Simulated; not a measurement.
## Ru structure problem

Data:

```cif
data_Ru
_chemical_formula_sum 'Ru1'
_space_group_name_H-M_alt 'P 1'
_space_group_IT_number 1
_cell_length_a 2.62525
_cell_length_b 2.62525
_cell_length_c 2.62525
_cell_angle_alpha 109.471
_cell_angle_beta 109.471
_cell_angle_gamma 109.471
loop_
_space_group_symop_operation_xyz
  'x, y, z'
loop_
_atom_site_label
_atom_site_type_symbol
_atom_site_fract_x
_atom_site_fract_y
_atom_site_fract_z
_atom_site_occupancy
Ru1 Ru 0.00000 0.00000 0.00000 1
```

### Question
Reduce this cell to its standard setting and name the space group.

### Answer
Cubic, point group m-3m, Pearson symbol cI2, bcc (W type) structure; the primitive cell holds 1 atom. Sites, in one of the equivalent choices of origin:

Space group Im-3m (No. 229); a = b = c = 3.0314 Å, α = β = γ = 90.00°

```tsv
atom	site	symmetry	x	y	z
Ru	2a	m-3m	0.0000	0.0000	0.0000
```

The structure was relaxed: r2SCAN, not spin-polarised, no dispersion term. These elements were put into this structure type; it need not be a real phase. Worked out with spglib and pymatgen to 0.01 Å.
